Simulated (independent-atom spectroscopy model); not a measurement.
## X-ray reflectivity of ZrO₂ / SrTiO₃

Calculated: specular X-ray reflectivity by Parratt recursion with Névot-Croce roughness and Henke factors; no beam divergence or background; θ is the grazing angle of incidence, not 2θ. Photon energy 10000 eV; layers from the top.

```
 layer  density (g/cm³)  thickness (nm)  roughness of its top (nm)
  ZrO₂             5.55              49                       0.56
SrTiO₃             5.12       substrate                       0.29
```

| θ (°) | log₁₀ R |
| --- | --- |
| 0.07 | -0.01 |
| 0.09 | -0.01 |
| 0.11 | -0.01 |
| 0.13 | -0.01 |
| 0.15 | -0.02 |
| 0.17 | -0.02 |
| 0.19 | -0.03 |
| 0.21 | -0.03 |
| 0.23 | -0.05 |
| 0.25 | -0.08 |
| 0.27 | -0.51 |
| 0.29 | -0.82 |
| 0.31 | -1.05 |
| 0.33 | -1.27 |
| 0.35 | -1.44 |
| 0.37 | -1.53 |
| 0.39 | -1.77 |
| 0.41 | -1.79 |
| 0.43 | -1.93 |
| 0.45 | -2.11 |
| 0.47 | -2.10 |
| 0.49 | -2.23 |
| 0.51 | -2.39 |
| 0.53 | -2.38 |
| 0.55 | -2.48 |
| 0.57 | -2.65 |
| 0.59 | -2.64 |
| 0.61 | -2.69 |
| 0.63 | -2.86 |
| 0.65 | -2.89 |
| 0.67 | -2.89 |
| 0.69 | -3.04 |
| 0.71 | -3.13 |
| 0.73 | -3.09 |
| 0.75 | -3.18 |
| 0.77 | -3.34 |
| 0.79 | -3.31 |
| 0.81 | -3.33 |
| 0.83 | -3.49 |
| 0.85 | -3.54 |
| 0.87 | -3.50 |
| 0.89 | -3.61 |
| 0.91 | -3.75 |
| 0.93 | -3.70 |
| 0.95 | -3.73 |
| 0.97 | -3.90 |
| 0.99 | -3.92 |
| 1.01 | -3.87 |
| 1.03 | -3.99 |
| 1.05 | -4.13 |

The reflectivity stays below one half from 0.27° on. Away from its ends the grid shows 5 minima deeper than 0.02 in log₁₀ R, and log₁₀ R is -4.1 at 1.05°. Above the critical angle this step would barely resolve the fastest fringes.
